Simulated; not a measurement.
A plane-wave DFT run (scalar-relativistic PAW potentials unless the input names others): input and command.

```yaml
crystal:
  lattice:
    - [5.8093978392, 0.0, 0.0]
    - [-2.9046989196, 5.0310861095, 0.0]
    - [0.0, 0.0, 4.5321131561]
  atoms:
    - { symbol: Li, position: [0.5, 0.0, 0.5] }
    - { symbol: Li, position: [0.5, 0.5, 0.5] }
    - { symbol: Li, position: [0.0, 0.5, 0.5] }
    - { symbol: "Y", position: [0.0, 0.0, 0.0] }
    - { symbol: Sb, position: [0.3333333333, 0.6666666667, 0.0] }
    - { symbol: Sb, position: [0.6666666667, 0.3333333333, 0.0] }
basis:
  ecutwfc: 420
kpoints:
  mp_grid: { grid: [6, 6, 10] }
hamiltonian:
  xc: pbe
scf:
  occupations: { method: gaussian, width: 0.1 }
  mixing_beta: 0.3
  max_iter: 60
output:
  forces: true
  eigenvalues: true
  stress: true
```

```bash
dft run input.yaml --threads 1 --pin off --max-ram 2560MiB --backend cpu --events-out ev --progress --plain --runs-dir out
```

Question: Will this input run?

Answer: The program refuses it, because of a keyword of another program (scf.mixing_beta: not typed → 0.3). Without that key it is accepted.

Abridged log:
```
Error: YAML parse error: error: line 21 column 3: unknown field `mixing_beta`, expected one of max_iter, algorithm, n_extra_bands, self_checks, convergence, lower_state_search, omitted_lower_state_checks, lower_solution_reach, mixing, occupations, eigensolver, initial_density, exx
  --> <input>:21:3
   |
19 | scf:
20 |   occupations: { method: gaussian, width: 0.1 }
21 |   mixing_beta: 0.3
   |   ^ unknown field `mixing_beta`, expected one of max_iter, algorithm, n_extra_bands, self_checks, convergence, lower_state_search, omitted_lower_state_checks, lower_solution_reach, mixing, occupations, eigensolver, initial_density, exx
22 |   max_iter: 60
23 | output:
   |
```